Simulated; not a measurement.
# YCu6ClO8: field gradients at two levels of theory

Cell: a Materials Project structure (computed, not necessarily an observed phase), atoms as given.

Space group Fm-3m (No. 225); a = 9.2926 Å.

```csv
site,Wyckoff,site symmetry,x,y,z
Y,4a,m-3m,0.0000,0.0000,0.0000
Cu,24d,m.mm,0.2500,0.2500,0.0000
Cl,4b,m-3m,0.5000,0.5000,0.5000
O,32f,.3m,0.6445,0.6445,0.8555
```

One atom of each set is listed; the run and its k-mesh use a cell of 16 atoms with edges of 6.57, 6.57, 6.57 Å.

First run. Method: Kohn–Sham DFT, PBE, plane waves and PAW, scalar-relativistic, 420 eV cutoff, Γ-centred 6×6×6 k-points, Fermi–Dirac smearing 0.05 eV.

| site | V_zz (10²¹ V/m²) | η |
| --- | --- | --- |
| Cu | -5.11 | 0.11 |
| O | -12.74 | 0.00 |

Second run. The same atoms and settings, except that the functional is PBEsol.

(1) Given the first result, estimate the second.

## Answers

(1) 

```csv
site,V_zz,η,change of V_zz
Cu,-5.06,0.12,+0.05
O,-12.62,0.00,+0.12
```

The largest change of V_zz is on O, from -12.74 to -12.62. In per cent, |V_zz| changes by -1 on Cu, -1 on O (all sites that start above 2). Sites without a gradient aren't listed.

The run finds no gap above 0.1 eV (a metal, or nearly one), so the gradients can move by 10 % or more with the k-mesh. Without spin–orbit coupling (the program notes it for Y) the gradients can shift by some per cent, and by up to a factor of two, as the program warns. Semilocal functionals can leave a metal where correlation in the d or f shell opens a gap in the real compound, and that would change the values at and beside Cu.
For the second run: At this cell the PBEsol pressure is -7 GPa, so with PBEsol the cell would shrink if it were relaxed.

Of two timed runs behind this (inputs of 16 atoms), the shorter needed 34 s of wall time and the longer 38 s, on one thread of Arm Neoverse V1. Launch command: `dft run input.yaml --threads 1 --pin off --max-ram 2560MiB --backend cpu --events-out ev --progress --plain --runs-dir out`. The hosts were shared, so the times are rough. The program was a development build.
